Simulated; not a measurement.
Data:

BeS:
```
CELL_PARAMETERS angstrom
      3.27103     0.00000     0.00000
     -1.63551     2.83279     0.00000
      0.00000     0.00000     5.20655
ATOMIC_POSITIONS crystal
  Be 0.00000 0.00000 0.00000
  Be 0.00000 0.00000 0.50000
  S  0.33333 0.66667 0.25000
  S  0.66667 0.33333 0.75000
```

This is the PBEsol-relaxed structure.

Q: All from plane-wave PAW PBEsol, unless another level is named. Estimate the Poisson's ratio.

A: 0.33.

Q: And the highest zone-centre frequency (without LO–TO term)?

A: 595 cm⁻¹.

Space group P6_3/mmc (NiAs type). The start of the workflow was typed in or built on a structure type; neither database checked (COD, Materials Project) lists it. COD files the formula under space group No. 216, so this cell is another polymorph or a model. Its standing as an ambient phase is unchecked. Symmetry was held in the PBEsol relaxation. At this level the phase is dynamically unstable (imaginary phonons).

Potentials: the earlier of the program's two PAW sets. The files were generated under PBE; for other functionals the program regenerates the frozen cores, and for LDA and PBEsol the local potential too.
